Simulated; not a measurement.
## Calculated with an electronic-structure code: TlHg3, vacancy hop by nudged elastic band

input.yaml:

```yaml
crystal:
  lattice:
    - [4.609037, 0.0, 0.0]
    - [0.0, 4.609037, 0.0]
    - [0.0, 0.0, 9.218074]
  atoms:
    - { symbol: Hg, position: [-0.00870027, 0.50212414, 0.25058416] }
    - { symbol: Hg, position: [0.4999174, 0.002768, 0.25180687] }
    - { symbol: Tl, position: [0.00145495, -0.00638072, -0.00359089] }
    - { symbol: Hg, position: [-0.00311709, 0.50357454, 0.74971927] }
    - { symbol: Hg, position: [0.48761973, -0.00513875, 0.75142478] }
    - { symbol: Hg, position: [0.50081455, 0.50654716, 0.49804256] }
    - { symbol: Tl, position: [-0.00210859, 0.00013879, 0.50112121] }
kpoints:
  mp_grid: { grid: [3, 3, 2] }
magnetization:
  spin_polarized: false
scf:
  occupations: { method: gaussian, width: 0.1 }
hamiltonian:
  pseudopotentials: { kind: paw }
  xc: pbe
basis:
  ecutwfc: 420
neb:
  images: 3
  relax_end_points: true
  climbing: true
  f_tol: 0.1
  max_iterations: 40
  order_check: false
  final_atoms:
    - { symbol: Hg, position: [-0.00870027, 0.50212414, 0.25058416] }
    - { symbol: Hg, position: [0.4999174, 0.002768, 0.25180687] }
    - { symbol: Tl, position: [0.00145495, -0.00638072, -0.00359089] }
    - { symbol: Hg, position: [-0.00311709, 0.50357454, 0.74971927] }
    - { symbol: Hg, position: [0.49900652, -0.49711885, 1.00158991] }
    - { symbol: Hg, position: [0.50081455, 0.50654716, 0.49804256] }
    - { symbol: Tl, position: [-0.00210859, 0.00013879, 0.50112121] }
```

Launch command:

```bash
dft run input.yaml --threads 4 --pin off --max-ram 8192MiB --backend cpu --events-out ev --progress --plain --runs-dir out
```

Origin of the cell: a database entry, scaled a little.

The cell is 1×1×2 cells of TlHg3 with one Hg taken out; atom 5 (Hg) hops into the empty site, 3.23 Å away before the end points are relaxed. All atoms were shaken by about 0.02 Å first.

Output (shortened):

```
SCF iter   1: F=—  HF=-91955.248774 eV  Δρ=2.38e-3  dr2=2.98e-2  defer=11
SCF iter   2: F=—  HF=-91955.244595 eV  Δρ=8.96e-4  dr2=2.27e-3  defer=20
SCF iter   3: F=—  HF=-91955.244673 eV  Δρ=6.06e-4  dr2=1.45e-3  defer=20
[… 2 lines left out …]
SCF iter   6: F=—  HF=-91955.244654 eV  Δρ=3.45e-5  dr2=3.64e-6  defer=20
SCF iter   7: F=—  HF=-91955.244653 eV  Δρ=7.87e-6  dr2=2.92e-7  defer=20
SCF iter   8: F=-91955.244653 eV  HF=-91955.244653 eV  Δρ=4.07e-6  dr2=4.31e-8
NEB iter   1: max|band force component| = 1.012e0 eV/Å  barrier→ = 0.5906 eV  barrier← = 0.4835 eV  Δτ_max = 0.1996 Å  (44 SCF iters)
NEB iter   2: max|band force component| = 3.040e-1 eV/Å  barrier→ = 0.2479 eV  barrier← = 0.1408 eV  CI = image 2  Δτ_max = 0.1267 Å  (24 SCF iters)
NEB iter   3: max|band force component| = 1.438e-1 eV/Å  barrier→ = 0.1954 eV  barrier← = 0.0883 eV  CI = image 2  Δτ_max = 0.0951 Å  (21 SCF iters)
NEB iter   4: max|band force component| = 5.672e-2 eV/Å  barrier→ = 0.1808 eV  barrier← = 0.0738 eV  CI = image 2  Δτ_max = 0.0000 Å  (22 SCF iters)
--- NEB band (5 images, 4 band iterations, 111 SCF iterations, 67 more in tests of the images' electronic states and relaxations of end points) ---
  forward barrier  = 0.180848 eV
  backward barrier = 0.073751 eV
  lagrangian_above_aufbau_ev (what the smearing adds, to first order; not taken off the barriers): saddle image -0.007992 eV, end points -0.023301 and -0.010157 eV
  climbing image's point = of an order that was not read
  energies are F+E_penalty+E_count in eV, relative to image 0
  image     s (Å)  Δ vs image 0  max|band force component| (eV/Å)
      0    0.0000      0.000000                                 —
      1    0.9341      0.079312                          5.672e-2
  *   2    1.8686      0.180848                          5.165e-2
      3    2.5417      0.155625                          5.371e-2
      4    3.2149      0.107097                                 —
```

The converged band:

```csv
image,path over all atoms (Å),ΔF (eV),Hg x,y,z (Å)
0,0.00,0.000,2.29,-0.02,7.05
1,0.93,0.079,2.33,-0.69,7.45
2,1.87,0.181,2.34,-1.36,8.14
3,2.54,0.156,2.36,-1.84,8.62
4,3.21,0.107,2.38,-2.32,9.04
```

Relaxed start, forces in eV/Å:

```xyz
7
Lattice="4.609 0.000 0.000 0.000 4.609 0.000 0.000 0.000 9.218" Properties=species:S:1:pos:R:3:forces:R:3 pbc="T T T" image=0
Hg   -0.013    2.318    2.165   -0.001    0.001    0.002
Hg    2.289    0.019    2.167    0.002    0.003   -0.003
Tl   -0.018    0.002    0.000    0.001    0.000    0.001
Hg   -0.018    2.296    7.048   -0.001   -0.001    0.001
Hg    2.286   -0.017    7.053    0.001    0.000   -0.003
Hg    2.291    2.308    4.603    0.000   -0.001    0.003
Tl   -0.014    0.005    4.610   -0.003   -0.002   -0.001
```

Highest image (2), forces in eV/Å:

```xyz
7
Lattice="4.609 0.000 0.000 0.000 4.609 0.000 0.000 0.000 9.218" Properties=species:S:1:pos:R:3:forces:R:3 pbc="T T T" image=2
Hg   -0.193    2.559    2.102   -0.021    0.017   -0.014
Hg    2.212    0.287    2.314   -0.006    0.007   -0.030
Tl    0.017    0.324    0.038    0.007   -0.053    0.010
Hg    0.052    2.004    6.790    0.001    0.001   -0.028
Hg    2.342   -1.355    8.141    0.001    0.030   -0.004
Hg    2.354    2.148    4.754    0.008    0.022    0.029
Tl    0.045   -0.170    4.659    0.011   -0.024    0.037
```

Relaxed end, forces in eV/Å:

```xyz
7
Lattice="4.609 0.000 0.000 0.000 4.609 0.000 0.000 0.000 9.218" Properties=species:S:1:pos:R:3:forces:R:3 pbc="T T T" image=4
Hg   -0.213    2.387    2.289    0.000    0.003   -0.006
Hg    2.146    0.121    2.339   -0.004    0.016    0.010
Tl    0.059   -0.039   -0.113    0.004   -0.003   -0.002
Hg    0.089    2.257    6.898    0.002   -0.005   -0.002
Hg    2.379   -2.323    9.037   -0.001   -0.006    0.000
Hg    2.364    2.297    4.786   -0.003   -0.002    0.000
Tl    0.030   -0.037    4.715    0.001   -0.003    0.001
```

Barrier of this path: 0.18 eV forwards, 0.07 eV backwards, after 4 band iterations.

Caveats: no spin-orbit coupling, though heavy elements are present; the k mesh is coarse if the cell is a metal; a small cell with a neutral vacancy and no spin, whose shape can make like sites unlike; the cell is held at a rescaled volume, and strain moves barriers; the hop was drawn among near neighbours and need not be the easiest path; few images and a loose tolerance, and neither the top nor the ends were tested for their order.

Time: 89 s of wall time on 4 CPU thread(s) of a shared host, from the program's own first density.
